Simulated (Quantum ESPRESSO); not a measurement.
## Band energies of CdCl$_{2}$ monolayer

```
CELL_PARAMETERS angstrom
      3.81564     0.00000     0.00000
     -1.90782     3.30445     0.00000
      0.00000     0.00000    15.90000
ATOMIC_POSITIONS crystal
  Cl 0.66667 0.33333 0.08990
  Cl 0.33333 0.66667 0.91010
  Cd 0.00000 0.00000 0.00000
```

PBEsol (Quantum ESPRESSO, PseudoDojo norm-conserving, 102 Ry, with spin-orbit coupling); path ΓMKΓ; energies in eV from the valence-band maximum.

```
k (1/Å)  point  band 34  band 35  band 36  band 37  band 38  band 39  band 40  band 41
-------  -----  -------  -------  -------  -------  -------  -------  -------  -------
0.00         Γ     0.00     3.98     3.98     6.08     6.08     8.18     8.18     8.36
0.11              -0.02     4.07     4.07     6.19     6.19     8.21     8.21     8.32
0.21              -0.04     4.31     4.31     6.50     6.50     8.16     8.16     8.30
0.32              -0.05     4.62     4.62     6.88     6.88     8.00     8.00     8.45
0.53              -0.08     5.03     5.03     7.03     7.03     8.54     8.54     8.85
0.63              -0.08     5.01     5.01     6.99     6.99     8.92     8.92     9.15
0.74              -0.09     4.93     4.93     6.97     6.97     9.08     9.08     9.50
0.95         M    -0.09     4.82     4.82     6.94     6.94     9.19     9.19     9.40
1.06              -0.14     4.88     4.88     7.06     7.06     9.21     9.21     9.43
1.17              -0.20     5.06     5.06     7.39     7.39     9.11     9.11     9.52
1.39              -0.27     5.37     5.37     8.23     8.23     8.64     8.64     9.70
1.50         K    -0.32     5.41     5.41     8.41     8.41     8.55     8.55     9.70
1.60              -0.27     5.39     5.39     8.35     8.35     8.54     8.54     9.69
1.80              -0.19     5.31     5.31     8.11     8.11     8.35     8.35     9.49
1.90              -0.20     5.28     5.28     7.94     7.94     8.23     8.23     9.26
2.00              -0.24     5.22     5.22     7.78     7.78     8.05     8.05     8.97
2.20              -0.21     4.87     4.87     7.30     7.30     7.80     7.80     8.55
2.30              -0.12     4.58     4.58     6.87     6.87     7.98     7.98     8.40
2.40              -0.06     4.28     4.28     6.47     6.47     8.19     8.19     8.29
2.60         Γ     0.00     3.98     3.98     6.08     6.08     8.18     8.18     8.36
```

The PBEsol gap is direct, 3.98 eV at Γ. The valence-band maximum lies 7.90 eV below the vacuum level.

Geometry relaxed with PBEsol.

This is a model layer cut from the bulk structure; whether it is stable on its own was not checked.
